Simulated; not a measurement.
# RaSi₂ in the fluorite structure

Method: PBEsol, scalar-relativistic; no spin polarisation; PAW, 600 eV, 8×8×8 k-mesh, Gaussian smearing of 0.05 eV. The datasets are the program's generated set soft_2.

```
Ra Si
1.0
     0.00000    3.67599    3.67599
     3.67599    0.00000    3.67599
     3.67599    3.67599    0.00000
Ra Si
1 2
Direct
  0.00000 0.00000 0.00000
  0.25000 0.25000 0.25000
  0.75000 0.75000 0.75000
```

The cell came from substitution into a structure type; whether the compound takes it is for experiment to say.

Cell and atoms are those of this level's equilibrium.

Path: Γ–X–U | K–Γ–L–W–X, with Γ = (0.000, 0.000, 0.000), X = (0.500, 0.000, 0.500), U = (0.625, 0.250, 0.625), K = (0.375, 0.375, 0.750), L = (0.500, 0.500, 0.500), W = (0.500, 0.250, 0.750) in reciprocal vectors of the calculation's cell.

Task: Is it a metal or an insulator, and if it has a gap, where are the band edges on this path?

Result: A metal: bands cross the Fermi level.

Levels between -6 and 6 eV from the Fermi level at the path's named points:
```tsv
point	below E_F (eV)	above E_F (eV)
Γ	-5.12 -1.75 -1.75 -1.75	1.87 1.87 1.87 2.90 2.90 5.58
X	-5.38 -2.72 -0.27 -0.27	1.41 1.41 2.61 2.69 5.14 5.24
U and K	-5.60 -2.23 -0.88 -0.27	0.57 1.66 2.26 3.66 5.14 5.68
L	-5.34 -1.10 -1.10	0.07 0.19 0.83 0.83 4.00 4.00 5.20
W	-5.84 -5.84 -2.05 -1.49	0.35 0.35 1.53 2.37 4.24 4.47 5.90 5.90
```

It took about 50 core-seconds on a shared host.

For elements this heavy, spin–orbit coupling would shift levels and gaps; it isn't included here.
